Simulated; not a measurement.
With DFT-r²SCAN with PAW potentials, BaSi in the orthorhombic phase (Cmcm; Ba on 4c, Si on 4c) relaxes to a = 5.070 Å, b = 12.017 Å, c = 4.150 Å. Against the elements it lies at -51 kJ/mol-atom, with no fitted shifts.

Electronic character: metallic (no gap).

The first step of the workflow began from a Materials Project structure, measured or hypothetical; the Crystallography Open Database files this formula in space group No. 63, but the cells were not matched. Whether it is the stable phase at ambient conditions was not checked. The cell was relaxed with r²SCAN under the symmetry of its start; whether a distortion lowers the energy is not shown. The references are the lowest solids computed at this level, not always the standard phases. Scalar-relativistic: spin–orbit coupling is off unless named, which matters more the heavier the elements.

Potentials: the later of the program's two PAW sets.
